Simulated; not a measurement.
Input and command of a calculation (plane waves; scalar-relativistic PAW potentials unless the input names others):

```yaml
crystal:
  lattice:
    - [0.0, 2.9857747919, 2.9857747919]
    - [2.9857747919, 0.0, 2.9857747919]
    - [2.9857747919, 2.9857747919, 0.0]
  atoms:
    - { symbol: C, position: [0.75, 0.75, 0.75] }
    - { symbol: Sb, position: [0.0, 0.0, 0.0] }
basis:
  ecutwfc: 420
kpoints:
  mp_grid: { grid: [1, 1, 1] }
hamiltonian:
  xc: pbesol
scf:
  occupations: { method: gaussian, width: 0.1 }
  max_iter: 100
output:
  forces: true
  eigenvalues: true
  stress: true
```

```bash
dft run input.yaml --threads 1 --pin off --max-ram 1331MiB --backend cpu --events-out ev --progress --plain --runs-dir out
```

Abridged log:
```
Basis set: ecut = 420 eV, 1037 PW (Γ), exchange–correlation on 60×60×60 points (8 copies of the dense FFT grid, shifted against one another)
Bands: 14, of which v1, the nominal top of the filled ones, is band 10 counted from 1 (9 counted from 0)
Symmetry: 24 space group operations
k-points: 1
SCF iter   1: F=—  HF=-6641.388617 eV  |F-HF|=—  |Δ(HF+E_count)|=         —  Δρ=7.59e-2  dr2=5.37e0  ethr=1.77e-3  ⟨swp⟩=5.0  Hψ=72  notcnv=0
SCF iter   2: F=—  HF=-6640.722947 eV  |F-HF|=—  |Δ(HF+E_count)|=   6.66e-1  Δρ=5.50e-2  dr2=2.82e0  ethr=1.77e-3  ⟨swp⟩=2.0  Hψ=30  notcnv=0
SCF iter   3: F=—  HF=-6640.502976 eV  |F-HF|=—  |Δ(HF+E_count)|=   2.20e-1  Δρ=3.80e-2  dr2=1.14e0  ethr=1.77e-3  ⟨swp⟩=2.0  Hψ=21  notcnv=0
SCF iter   4: F=—  HF=-6640.477640 eV  |F-HF|=—  |Δ(HF+E_count)|=   2.53e-2  Δρ=2.57e-2  dr2=5.93e-1  ethr=1.77e-3  ⟨swp⟩=3.0  Hψ=28  notcnv=0
SCF iter   5: F=—  HF=-6640.400644 eV  |F-HF|=—  |Δ(HF+E_count)|=   7.70e-2  Δρ=1.09e-2  dr2=8.54e-2  ethr=1.77e-3  ⟨swp⟩=3.0  Hψ=28  notcnv=0
SCF iter   6: F=—  HF=-6640.408369 eV  |F-HF|=—  |Δ(HF+E_count)|=   7.73e-3  Δρ=2.88e-3  dr2=8.50e-3  ethr=4.50e-4  ⟨swp⟩=2.0  Hψ=18  notcnv=0
SCF iter   7: F=—  HF=-6640.408791 eV  |F-HF|=—  |Δ(HF+E_count)|=   4.21e-4  Δρ=3.12e-4  dr2=1.02e-4  ethr=4.48e-5  ⟨swp⟩=2.0  Hψ=21  notcnv=0
SCF iter   8: F=—  HF=-6640.408803 eV  |F-HF|=—  |Δ(HF+E_count)|=   1.21e-5  Δρ=4.28e-5  dr2=1.00e-6  ethr=5.38e-7  ⟨swp⟩=2.0  Hψ=19  notcnv=0
SCF iter   9: F=—  HF=-6640.408799 eV  |F-HF|=—  |Δ(HF+E_count)|=   3.92e-6  Δρ=7.54e-6  dr2=4.98e-8  ethr=5.26e-10  ⟨swp⟩=3.0  Hψ=51  notcnv=0
SCF iter  10: F=-6640.408799 eV  HF=-6640.408799 eV  |F-HF|=6.13e-10  |Δ(HF+E_count)|=   2.28e-8  Δρ=8.36e-7  dr2=6.30e-10  ethr=2.62e-10  ⟨swp⟩=2.0  Hψ=47  notcnv=0
SCF 1 converged in 10 iterations: F = -6640.408799 eV  dr2 = 6.30e-10
SCF converged after 10 iterations
Free energy (F): -6640.408799 eV
Harris-Foulkes:  -6640.408799 eV  (|F-HF|=6.13e-10)
Internal energy: -6640.302796 eV  (E = F + TS)
E sigma→0 (E₀):  -6640.355798 eV
Entropy (-TS):   -0.106003 eV (-53.001 meV/atom)
Fermi energy:    5.943099 eV
--- Forces (eV/Å), atoms counted from 1 ---
  atom   1  C      0.00000000     0.00000000     0.00000000
  atom   2  Sb     0.00000000     0.00000000     0.00000000
--- Stress (GPa, compression-positive) ---
       30.461287       0.000000       0.000000
        0.000000      30.461287       0.000000
        0.000000       0.000000      30.461287
  P = ⅓ Tr σ = 30.4613 GPa (304.613 kbar)
```

What is wrong with this input?

The fault is one k-point for a small cell (kpoints.mp_grid.grid: [12, 12, 12] → [1, 1, 1], the first being the value of the sound run). Setting it back cures it. The run converged all the same, with an energy at zero smearing 5.1 eV/atom above the reference's, pressure 30.46 GPa, largest force 0.000 eV/Å, no gap on the mesh, so convergence alone doesn't show that an input is right. A reference run from the same start on usual settings converged with pressure -15.86 GPa, largest force 0.000 eV/Å, no gap on the mesh.

Run times: of two timed runs behind this (inputs of 2 atoms), the shorter needed 2.6 s of wall time and the longer 11 s, on one thread (processor not recorded). For example: PBEsol single point, 11 s. The program was a development build.
